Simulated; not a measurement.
Simulated powder pattern, neutron, λ = 1.5401 Å (kinematic, ideal powder, no thermal factors, coherent scattering alone; the 30 strongest lines at most, above 1 %, up to 2θ = 90°):

| 2θ (°) | d (Å) | I/Imax (%) |
|---|---|---|
| 30.76 | 2.903 | 68 |
| 30.78 | 2.902 | 32 |
| 31.14 | 2.869 | 32 |
| 35.66 | 2.515 | 100 |
| 36.04 | 2.490 | 50 |
| 51.06 | 1.787 | 22 |
| 51.37 | 1.777 | 49 |
| 51.58 | 1.770 | 27 |
| 51.84 | 1.762 | 51 |
| 60.82 | 1.521 | 23 |
| 61.03 | 1.517 | 24 |
| 61.06 | 1.516 | 20 |
| 61.48 | 1.507 | 20 |
| 61.54 | 1.505 | 18 |
| 64.08 | 1.452 | 30 |
| 64.12 | 1.451 | 18 |
| 64.93 | 1.435 | 19 |
| 75.53 | 1.257 | 25 |
| 76.43 | 1.245 | 13 |
| 83.32 | 1.158 | 18 |
| 83.79 | 1.153 | 13 |
| 83.82 | 1.153 | 11 |
| 84.35 | 1.147 | 14 |
| 84.93 | 1.141 | 13 |
| 86.02 | 1.129 | 16 |
| 86.27 | 1.126 | 20 |
| 86.82 | 1.120 | 25 |
| 86.93 | 1.119 | 21 |
| 87.01 | 1.119 | 21 |
| 87.67 | 1.112 | 23 |

The pattern belongs to a structure relaxed with DFT-LDA with PAW potentials.

Which of these materials gives this?
A) ZrCl4, P2/c (Zr on 2e, Cl on 4g, Cl on 4g)
B) HfO2, fluorite
C) ZrN, rock salt
D) ZrB2, P6/mmm (Zr on 1a, B on 2d)

A, ZrCl4, P2/c (Zr on 2e, Cl on 4g, Cl on 4g)

Give the lattice parameters.

a = 6.144 Å, b = 7.147 Å, c = 6.075 Å, β = 109.2°.

The first step of the workflow began from a Materials Project structure, measured or hypothetical; the Crystallography Open Database files this formula in space group No. 13, but the cells were not matched. Its standing as an ambient phase is unchecked. Symmetry was held in the LDA relaxation; whether a distortion lowers the energy is not shown. The run is not spin-polarised. A crystal of weakly bound chains computed without a dispersion correction: the cell and the soft elastic constants depend strongly on that.

Potentials: the earlier of the program's two PAW sets. The files were generated under PBE; for other functionals the program regenerates the frozen cores, and for LDA and PBEsol the local potential too.
